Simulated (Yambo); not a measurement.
```
GeS2
1.0
    3.40830     0.00000     0.00000
    0.00000     3.40830     0.00000
    0.00000     0.00000    15.80000
S Ge
2 1
Direct
  0.00000   0.50000   0.90929
  0.50000   0.00000   0.09071
  0.00000   0.00000   0.00000
```

Response from Yambo on PBEsol (Quantum ESPRESSO, PseudoDojo norm-conserving, 78 Ry, no spin-orbit coupling) bands: 18×18×1 mesh, 48 bands, 2 Ry local-field block, 0.2 eV broadening.

Q: Give the static in-plane polarisability without and with local fields.

A: 
```csv
field along,"α(0), independent particles (Å)","α(0), RPA with local fields (Å)",screening length 2πα (Å)
x,2.63,2.24,14.1
```
Electronic (clamped-ion) response only. PBEsol gaps are usually too small, which raises these values. Convergence of the RPA response with its 18×18×1 mesh was not tested.

Geometry strained from the cell relaxed with PBEsol, atoms relaxed again.

This is a model layer cut from the bulk structure; whether it is stable on its own was not checked.
